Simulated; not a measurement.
# GdO: settings compared

Input:

```yaml
crystal:
  lattice:
    - [2.56418615, 2.56418615, 5.12837229]
    - [-2.56418615, 2.56418615, 0.0]
    - [2.56418615, 2.56418615, 0.0]
  atoms:
    - { symbol: Gd, position: [0.0, 0.0, 0.0], spin: -6.8 }
    - { symbol: Gd, position: [0.5, 0.5, 0.0], spin: 6.8 }
    - { symbol: O, position: [0.0, 0.5, 0.5] }
    - { symbol: O, position: [0.5, 0.0, 0.5] }
kpoints:
  mp_grid: { grid: [6, 6, 6], shift: [0, 0, 0] }
magnetization:
  spin_polarized: true
scf:
  occupations: { method: methfessel_paxton, width: 0.1259 }
hamiltonian:
  pseudopotentials: { kind: paw }
  xc: pbe
basis:
  ecutwfc: 420
output:
  forces: true
  stress: true
  eigenvalues: true
  write_density: true
  write_potential: true
  elf: true
  volumetric_format: npy
```

Run with:

```bash
dft run input.yaml --threads 1 --pin off --max-ram 2560MiB --backend cpu --events-out ev --progress --plain --runs-dir out
```

Origin of the cell: a known structure type with other elements, at an estimated volume, so it need not be a known compound.

Output of this run (shortened):

```
SCF iter   1: F=—  HF=-19807.318752 eV  Δρ=6.74e-2  dr2=1.18e1  dr2_m=9.93e-2  M=0.000 μB ∫|m|=13.595 μB  defer=19
SCF iter   2: F=—  HF=-19805.289050 eV  Δρ=2.20e-2  dr2=1.23e0  dr2_m=5.22e-2  M=0.000 μB ∫|m|=13.638 μB  defer=156
SCF iter   3: F=—  HF=-19805.115068 eV  Δρ=1.06e-2  dr2=2.30e-1  dr2_m=2.32e-2  M=-0.000 μB ∫|m|=13.671 μB  defer=148
SCF iter   4: F=—  HF=-19805.123795 eV  Δρ=5.18e-3  dr2=4.23e-2  dr2_m=2.42e-3  M=0.000 μB ∫|m|=13.791 μB  defer=150
SCF iter   5: F=—  HF=-19805.180303 eV  Δρ=3.42e-3  dr2=1.05e-2  dr2_m=4.73e-3  M=-0.000 μB ∫|m|=13.844 μB  defer=176
[… 6 lines left out …]
SCF iter  12: F=—  HF=-19805.185817 eV  S|Δr|=    0.00e0  Δρ=3.26e-4  dr2=8.74e-5  dr2_m=1.94e-5  M=0.002 μB ∫|m|=13.968 μB  defer=182
SCF iter  13: F=—  HF=-19805.185805 eV  S|Δr|=    0.00e0  Δρ=3.43e-5  dr2=2.53e-6  dr2_m=1.22e-7  M=0.000 μB ∫|m|=13.965 μB  defer=182
SCF iter  14: F=—  HF=-19805.185805 eV  S|Δr|=    0.00e0  Δρ=2.43e-5  dr2=5.54e-7  dr2_m=1.13e-7  M=-0.000 μB ∫|m|=13.965 μB  defer=182
SCF iter  15: F=—  HF=-19805.185805 eV  S|Δr|=    0.00e0  Δρ=1.46e-5  dr2=2.58e-7  dr2_m=3.06e-8  M=-0.000 μB ∫|m|=13.964 μB  defer=182
SCF iter  16: F=-19805.185805 eV  HF=-19805.185805 eV  S|Δr|=    0.00e0  Δρ=7.52e-6  dr2=6.37e-8  dr2_m=9.79e-9  M=0.000 μB ∫|m|=13.964 μB
SCF 1 converged in 16 iterations: F = -19805.185805 eV  dr2 = 6.37e-8
this state was not tested for a lower state beside it, because cold or Methfessel-Paxton smearing, or corrected tetrahedra, fill the levels in a way that the test cannot read (fill_not_monotonic; see scf.lower_state_search)
SCF converged after 16 iterations
Magnetization: 0.0001 μB (24.0001 up, 23.9999 down)
Absolute magnetization: 13.9673 μB (∫|ρ↑−ρ↓|, with the PAW one-centre terms)
Spin contamination: 6.9185 ħ² per cell (⟨S²⟩ above its minimum at these occupations)
Per-site moments (μB) at R_I (Å): [(-6.769025, 1.057727), (6.769107, 1.057727), (0.005580, 1.057727), (-0.005579, 1.057727)]
Free energy (F): -19805.185805 eV
Harris-Foulkes:  -19805.185805 eV  (|F-HF|=5.93e-8)
Internal energy: -19805.187545 eV  (E = F + TS)
E sigma→0 (E₀):  -19805.186240 eV
Entropy (-TS):   0.001739 eV (0.435 meV/atom)
Fermi energy:    15.109229 eV
--- Per-component energies (eV) ---
  E_band       = 78.319494
  E_kinetic    = 1145.738468
  E_local      = -4244.481540  (includes V_loc(G=0)·N_el)
  E_nonlocal   = 688.112926
  E_hartree    = 1733.291223
  E_xc         = -611.788581
  E_vxc        = -691.388098  (∫ρ·V_xc dr)
  E_paw        = -13220.668917  (= ΣΔE_a)
  E_vpaw       = -286.253465  (= ΣTr[D̂ρ^β])
  E_aug_tail   = 0.004761  (compensation charges beyond the density's cutoff)
  E_ewald      = -5295.395884
  E_smearing   = 0.001739  (= −TS)
  Σ components = -19805.185805   (vs F -19805.185805, Δ=0.00e0)
--- Forces (eV/Å), atoms counted from 1 ---
  atom   1  Gd     0.000000     0.000000     0.000000
  atom   2  Gd     0.000000    -0.000000    -0.000000
  atom   3  O     -0.000000    -0.000000    -0.000000
  atom   4  O      0.000000     0.000000     0.000000
  max |Σ_I F_I| component: 0.0 eV/Å
--- Stress (GPa, compression-positive) ---
      -13.024070      -0.000000       0.000000
       -0.000000     -13.024070       0.000000
        0.000000      -0.000000     -12.956584
  P = ⅓ Tr σ = -13.0016 GPa (-130.016 kbar)
```

The same input was run again with these changes:

1. `basis.ecutwfc` 420 → "58.8 Ry"
2. `basis.ecutwfc` 420 → "18.4 Ry"; `scf.occupations.width` 0.1259 → 0.15
3. `hamiltonian.pseudopotentials` { kind: paw } → { kind: paw, source: jth }; `magnetization` { spin_polarized: true } → { spin_polarized: true } (starts: flip); `hamiltonian.hubbard` default → { sites: [{ species: Gd, l: f, u_eff: 4.0 }], double_counting: amf }; typed moments: Gd1 6.8, Gd2 -6.8
4. `crystal.symmetry` default → { detect: false }

```csv
run,end,SCF iterations,P (GPa),max force component (eV/Å),moment (μB),ΔE(σ→0) (meV/atom)
base,converged,16,-13.00,0.000,0.00,0
1,converged,15,-12.99,0.000,0.00,-3.98
2,converged,15,-11.00,0.000,0.00,1861.61
3,input refused,0,–,–,–,–
4,converged,17,-13.00,0.000,0.00,0.00
```

Energies are compared only where functional, datasets, charge and starting cell are the same.

Not properties of the system: run 2 (too coarse or loose: `basis.ecutwfc` = "18.4 Ry").

Caveats of the base run: f shells without a U or exact exchange are poorly placed; no spin-orbit coupling, though heavy elements are present; one start, so the magnetic state may not be the lowest; the k mesh is coarse if the cell is a metal.

Run 2: the cutoff lies below the datasets' advice.

The base run ran for 29 s on 1 thread of Arm Neoverse V1, with other jobs on the host, peak memory 0.48 GiB, from the program's own first density.
